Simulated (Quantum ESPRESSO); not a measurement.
**Quadrupole interaction in CsCaBr$_{3}$**

```
CaCsBr3
1.0
    5.70867     0.00000     0.00000
    0.00000     5.70867     0.00000
    0.00000     0.00000     5.70867
Cs Ca Br
1 1 3
Cartesian
  0.00000   0.00000   0.00000
  2.85434   2.85434   2.85434
  2.85434   0.00000   2.85434
  0.00000   2.85434   2.85434
  2.85434   2.85434   0.00000
```
The cell comes from the Materials Project (a computed structure). It is CsCaBr3 in Pm-3m; whether this form has been observed was not checked. Stability against distortions was not tested.

Computed: field gradients by PBE PAW (JTH datasets; density from pw.x of a modified build of Quantum ESPRESSO, gradients reconstructed from it by a script), 20 Ha, k-mesh 4×4×4 through Γ.

```
site                site symmetry  Vzz (10²¹ V/m²)   η_Q  ∣C_Q∣ (MHz)
------------------  -------------  ---------------  ----  -----------
Cs (atom 1)                  m-3m                0     –    0 (¹³³Cs)
Ca (atom 2)                  m-3m                0     –     0 (⁴³Ca)
Br (atoms 3, 4, 5)          4/mmm             9.16  0.00  69.3 (⁷⁹Br)
```

Quadrupole moments taken as inputs (sizes, barn, from the tables of PySCF and pymatgen): ¹³³Cs 0.00343, ⁴³Ca 0.0408, ⁷⁹Br 0.313.

Convention: |Vzz| is the largest principal value, η_Q = (Vxx − Vyy)/Vzz, |C_Q| = |eQVzz/h|. Cores are frozen. Against all-electron runs on small test molecules, this scheme's |Vzz| missed by −5 % on Br.
